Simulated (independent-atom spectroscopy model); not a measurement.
Model calculation of the angle-resolved photoelectron peak ratio of a uniform film on a substrate, with effective attenuation lengths from TPP-2M inelastic mean free paths (nominal band gaps) corrected for elastic scattering by the single-scattering albedo, Dirac-Hartree-Slater cross sections, magic-angle geometry in the dipole approximation. Angles are from the surface normal. Film SrTiO₃ (4.6 g/cm³) on SiO₂ (2.2 g/cm³), photon energy 1486.7 eV, peaks Ti 2p3/2 (film) and Si 2s (substrate).

Attenuation lengths: 1.77 nm for the film peak in the film, 2.21 nm for the substrate peak in the film and 3.46 nm in the substrate.

Question: The model is R = R∞·[1 − exp(−d/(L_f cos θ))]/exp(−d/(L_s cos θ)), with L_f and L_s the lengths of the film and substrate peaks in the film, and R∞ = 1.869 the ratio of the two bulk signals. How thick is the film?

| emission angle (°) | film/substrate ratio |
| --- | --- |
| 0 | 91.0 |
| 10 | 96.6 |
| 20 | 117 |
| 30 | 167 |

Answer: d = 8.6 nm. At normal emission 1 − exp(−d/L_f) = 0.992 and exp(−d/L_s) = 0.0204, which gives R ≈ 91.0.
